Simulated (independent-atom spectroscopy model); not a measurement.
Calculated by the mixture rule from the Elam, Ravel and Sieber tables (narrow beam).

Question: What fraction of a narrow beam of 15 keV photons passes 0.041 mm of Th₇Te₁₂ (density 8.731 g/cm³)?

Answer: The formula mass is 3155 g/mol (xraylib weights).

| element | atoms | mass fraction | μ/ρ (cm²/g) | product |
| --- | --- | --- | --- | --- |
| Th | 7 | 0.5147 | 61.42 | 31.61 |
| Te | 12 | 0.4853 | 50.78 | 24.64 |

The sum is μ/ρ = 56.25 cm²/g, so μ = 491.1 cm⁻¹ and the transmission is exp(−μt) = 0.133.
